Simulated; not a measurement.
MgF₂ (rutile, P4_2/mnm) at seven volumes, DFT-PBEsol with PAW potentials, shape and atoms relaxed at each. One row is withheld.

| V (Å³/atom) | P (GPa) | gap on the k-mesh (eV) |
|---|---|---|
| 9.993 | ? | ? |
| 10.322 | 6.97 | 7.31 |
| 10.652 | 3.21 | 7.09 |
| 10.981 | 0.02 | 6.89 |
| 11.311 | -2.69 | 6.70 |
| 11.640 | -4.95 | 6.53 |
| 11.969 | -6.85 | 6.37 |

### Question
Fit the shown pressures and predict the withheld one.

### Answer
P = (3/2)B₀(x^(7/2) − x^(5/2))[1 + (3/4)(B′ − 4)(x − 1)] with x = (V₀/V)^(2/3). Least squares on the six rows gives V₀ = 10.983 Å³/atom, B₀ = 97.3 GPa, B′ = 4.65. At V = 9.993, x = 1.0650 and P = 11.46 GPa. The run itself gave 11.40 GPa.

### Question
Do the same for the gap.

### Answer
A parabola in y = ln(V/V₀) gives E_g = 6.89 + (-6.5)y + (5)y² eV; at y = -0.0945 that is 7.55 eV. The run gave 7.54 eV.

The PBEsol relaxation kept the symmetry of its start.

Potentials: the later of the program's two PAW sets.
